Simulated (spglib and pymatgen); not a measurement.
**Rb2InAgCl6: one structure**

```
Rb2InAgCl6
1.0
    0.00000     5.28286     5.28286
    5.28286     0.00000     5.28286
    5.28286     5.28286     0.00000
Rb In Ag Cl
2 1 1 6
Cartesian
  7.92429   7.92429   7.92429
  2.64143   2.64143   2.64143
  0.00000   0.00000   0.00000
  5.28286   5.28286   5.28286
  2.55712   5.28286   5.28286
  8.00860   5.28286   5.28286
  5.28286   2.55712   5.28286
  5.28286   8.00860   5.28286
  5.28286   5.28286   2.55712
  5.28286   5.28286   8.00860
```

Problem. Compute the reciprocal basis b1, b2, b3 (a_i·b_j = 2π δ_ij).

Solution. rows in 1/Å:
```
-0.5947   0.5947   0.5947
 0.5947  -0.5947   0.5947
 0.5947   0.5947  -0.5947
```

Zone volume 0.8412 Å⁻³.

Problem. How many irreducible k-points remain of a Γ-centred 6×6×6 mesh, with time reversal?

Solution. 16 of 216.

Structure: Materials Project mp-1111634, relaxed with DFT. (spglib and pymatgen; tolerance 0.01 Å.)
